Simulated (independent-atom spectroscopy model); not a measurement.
# Pr₃InFeS₇: ion backscattering

Material: Pr₃InFeS₇, density 4.817 g/cm³ (from a DFT-relaxed cell). Calculated for a thin film: kinematic factor at the mean atomic weight, Rutherford cross section in the laboratory frame with L'Ecuyer screening, area = atoms × cross section. Energy loss, isotope splitting and nuclear resonances are left out, resolution is ideal, and atoms about as light as the ion give no peak.

Conditions: 3 MeV ⁷Li ions, scattering angle 120°.

| energy (keV) | assignment | relative intensity | kinematic factor | cross section (b/sr) |
| --- | --- | --- | --- | --- |
| 1537 | S | 16.4 | 0.5124 | 0.557 |
| 2053 | Fe | 6.4 | 0.6844 | 1.52 |
| 2497 | In | 23.0 | 0.8323 | 5.46 |
| 2583 | Pr | 100.0 | 0.8611 | 7.90 |
